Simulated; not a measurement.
Input, command and steps of a relaxation.

```yaml
crystal:
  lattice:
    - [13.9, 0.0, 0.0]
    - [0.0, 15.6, 0.0]
    - [0.0, 0.0, 13.9]
  atoms:
    - { symbol: Hg, position: [0.5, 0.5, 0.5] }
    - { symbol: C, position: [0.5893488161, 0.5771264318, 0.418439723] }
    - { symbol: C, position: [0.4106511839, 0.4228735682, 0.581560277] }
    - { symbol: C, position: [0.569932057, 0.6566539883, 0.3884200904] }
    - { symbol: C, position: [0.430067943, 0.3433460117, 0.6115799096] }
    - { symbol: F, position: [0.6772157887, 0.5448959372, 0.3916220756] }
    - { symbol: F, position: [0.3227842113, 0.4551040628, 0.6083779244] }
    - { symbol: F, position: [0.628120706, 0.7060942985, 0.3368348402] }
    - { symbol: F, position: [0.371879294, 0.2939057015, 0.6631651598] }
    - { symbol: F, position: [0.4874549772, 0.6965704318, 0.4073998616] }
    - { symbol: F, position: [0.5125450228, 0.3034295682, 0.5926001384] }
basis:
  ecutwfc: 420
kpoints:
  mp_grid: { grid: [1, 1, 1] }
hamiltonian:
  xc: pbe
  dispersion: d3bj
scf:
  occupations: { method: gaussian, width: 0.01 }
output:
  forces: true
  eigenvalues: true
relax:
  adjacent_minimum: "off"
  f_tol: 0.01
  max_steps: 60
```

```bash
dft run input.yaml --threads 2 --pin off --max-ram 5120MiB --backend cpu --events-out ev --progress --plain --runs-dir out
```

All numbers below come from DFT PBE+D3(BJ), scalar-relativistic, plane waves, PAW.

Of 7 frames 7 are shown, positions in Å and forces in eV/Å; the SCF threshold varies from step to step.

```xyz
11
Lattice="13.9000 0.0000 0.0000 0.0000 15.6000 0.0000 0.0000 0.0000 13.9000" Properties=species:S:1:pos:R:3:forces:R:3 pbc="T T T" step=1 free_energy_over_end_meV_per_atom=0.58
Hg    6.9500    7.8000    6.9500    0.0000    0.0000    0.0000
C     8.1919    9.0032    5.8163    0.2970   -0.1550   -0.1090
C     5.7081    6.5968    8.0837   -0.2970    0.1550    0.1090
C     7.9221   10.2438    5.3990   -0.0040    0.1680   -0.0690
C     5.9779    5.3562    8.5010    0.0040   -0.1680    0.0690
F     9.4133    8.5004    5.4435   -0.2050    0.0180    0.1230
F     4.4867    7.0996    8.4565    0.2050   -0.0180   -0.1230
F     8.7309   11.0151    4.6820   -0.0560   -0.0810    0.0420
F     5.1691    4.5849    9.2180    0.0560    0.0810   -0.0420
F     6.7756   10.8665    5.6629   -0.0510    0.0150    0.0420
F     7.1244    4.7335    8.2371    0.0510   -0.0150   -0.0420
11
Lattice="13.9000 0.0000 0.0000 0.0000 15.6000 0.0000 0.0000 0.0000 13.9000" Properties=species:S:1:pos:R:3:forces:R:3 pbc="T T T" step=2 free_energy_over_end_meV_per_atom=0.20
Hg    6.9500    7.8000    6.9500    0.0000    0.0000    0.0000
C     8.1931    8.9964    5.8154    0.1960   -0.0450   -0.0550
C     5.7069    6.6036    8.0846   -0.1960    0.0450    0.0550
C     7.9187   10.2385    5.4010    0.0150    0.0650   -0.0260
C     5.9813    5.3615    8.4990   -0.0150   -0.0650    0.0260
F     9.4147    8.4934    5.4564   -0.1350    0.0150    0.0460
F     4.4853    7.1066    8.4436    0.1350   -0.0150   -0.0460
F     8.7216   11.0091    4.6792   -0.0230   -0.0270    0.0190
F     5.1784    4.5909    9.2208    0.0230    0.0270   -0.0190
F     6.7741   10.8609    5.6771   -0.0340   -0.0070    0.0110
F     7.1259    4.7391    8.2229    0.0340    0.0070   -0.0110
11
Lattice="13.9000 0.0000 0.0000 0.0000 15.6000 0.0000 0.0000 0.0000 13.9000" Properties=species:S:1:pos:R:3:forces:R:3 pbc="T T T" step=3 free_energy_over_end_meV_per_atom=0.04
Hg    6.9500    7.8000    6.9500    0.0000    0.0000    0.0000
C     8.2010    8.9936    5.8206    0.0120    0.0330   -0.0170
C     5.6990    6.6064    8.0794   -0.0120   -0.0330    0.0170
C     7.9194   10.2353    5.4065   -0.0020   -0.0330   -0.0130
C     5.9806    5.3647    8.4935    0.0020    0.0330    0.0130
F     9.4142    8.4859    5.4598    0.0070   -0.0050    0.0000
F     4.4858    7.1141    8.4402   -0.0070    0.0050    0.0000
F     8.7131   11.0062    4.6770    0.0070    0.0210   -0.0010
F     5.1869    4.5938    9.2230   -0.0070   -0.0210    0.0010
F     6.7703   10.8504    5.6849    0.0010   -0.0070    0.0120
F     7.1297    4.7496    8.2151   -0.0010    0.0070   -0.0120
11
Lattice="13.9000 0.0000 0.0000 0.0000 15.6000 0.0000 0.0000 0.0000 13.9000" Properties=species:S:1:pos:R:3:forces:R:3 pbc="T T T" step=4 free_energy_over_end_meV_per_atom=0.01
Hg    6.9500    7.8000    6.9500    0.0000    0.0000    0.0000
C     8.2042    8.9913    5.8187   -0.0210    0.0210   -0.0060
C     5.6958    6.6087    8.0813    0.0210   -0.0210    0.0060
C     7.9184   10.2318    5.4040    0.0230   -0.0150    0.0200
C     5.9816    5.3682    8.4960   -0.0230    0.0150   -0.0200
F     9.4175    8.4848    5.4594    0.0160   -0.0060   -0.0070
F     4.4825    7.1152    8.4406   -0.0160    0.0060    0.0070
F     8.7114   11.0084    4.6794   -0.0070    0.0090   -0.0080
F     5.1886    4.5916    9.2206    0.0070   -0.0090    0.0080
F     6.7695   10.8445    5.6892   -0.0020   -0.0080   -0.0050
F     7.1305    4.7555    8.2108    0.0020    0.0080    0.0050
11
Lattice="13.9000 0.0000 0.0000 0.0000 15.6000 0.0000 0.0000 0.0000 13.9000" Properties=species:S:1:pos:R:3:forces:R:3 pbc="T T T" step=5 free_energy_over_end_meV_per_atom=0.01
Hg    6.9500    7.8000    6.9500    0.0000    0.0000    0.0000
C     8.2061    8.9889    5.8188   -0.0060   -0.0120    0.0020
C     5.6939    6.6111    8.0812    0.0060    0.0120   -0.0020
C     7.9194   10.2289    5.4056   -0.0010    0.0250    0.0050
C     5.9806    5.3711    8.4944    0.0010   -0.0250   -0.0050
F     9.4189    8.4813    5.4597    0.0170    0.0000   -0.0090
F     4.4811    7.1187    8.4403   -0.0170    0.0000    0.0090
F     8.7071   11.0102    4.6812    0.0230    0.0000   -0.0160
F     5.1929    4.5898    9.2188   -0.0230    0.0000    0.0160
F     6.7689   10.8382    5.6914   -0.0220   -0.0050    0.0080
F     7.1311    4.7618    8.2086    0.0220    0.0050   -0.0080
11
Lattice="13.9000 0.0000 0.0000 0.0000 15.6000 0.0000 0.0000 0.0000 13.9000" Properties=species:S:1:pos:R:3:forces:R:3 pbc="T T T" step=6 free_energy_over_end_meV_per_atom=0.00
Hg    6.9500    7.8000    6.9500    0.0000    0.0000    0.0000
C     8.2067    8.9890    5.8178   -0.0020   -0.0010    0.0030
C     5.6933    6.6110    8.0822    0.0020    0.0010   -0.0030
C     7.9199   10.2299    5.4061    0.0040    0.0040   -0.0040
C     5.9801    5.3701    8.4939   -0.0040   -0.0040    0.0040
F     9.4204    8.4829    5.4581   -0.0020    0.0010   -0.0010
F     4.4796    7.1171    8.4419    0.0020   -0.0010    0.0010
F     8.7083   11.0102    4.6804   -0.0020   -0.0020    0.0020
F     5.1917    4.5898    9.2196    0.0020    0.0020   -0.0020
F     6.7682   10.8379    5.6913    0.0000   -0.0030    0.0010
F     7.1318    4.7621    8.2087    0.0000    0.0030   -0.0010
11
Lattice="13.9000 0.0000 0.0000 0.0000 15.6000 0.0000 0.0000 0.0000 13.9000" Properties=species:S:1:pos:R:3:forces:R:3 pbc="T T T" step=7 free_energy_over_end_meV_per_atom=0.00
Hg    6.9500    7.8000    6.9500    0.0000    0.0000    0.0000
C     8.2067    8.9890    5.8178   -0.0020   -0.0010    0.0030
C     5.6933    6.6110    8.0822    0.0020    0.0010   -0.0030
C     7.9199   10.2299    5.4061    0.0040    0.0040   -0.0050
C     5.9801    5.3701    8.4939   -0.0040   -0.0040    0.0050
F     9.4204    8.4829    5.4581   -0.0020    0.0010   -0.0010
F     4.4796    7.1171    8.4419    0.0020   -0.0010    0.0010
F     8.7083   11.0102    4.6804   -0.0010   -0.0020    0.0020
F     5.1917    4.5898    9.2196    0.0010    0.0020   -0.0020
F     6.7682   10.8379    5.6913    0.0000   -0.0030    0.0010
F     7.1318    4.7621    8.2087    0.0000    0.0030   -0.0010
```

It took 61 s on 2 threads of Intel(R) Xeon(R) Platinum 8259CL CPU @ 2.50GHz (Skylake/Cascade Lake), with other jobs on the host, peak memory 1.6 GiB.

Spin–orbit coupling is left out, which can shift energies with elements as heavy as these.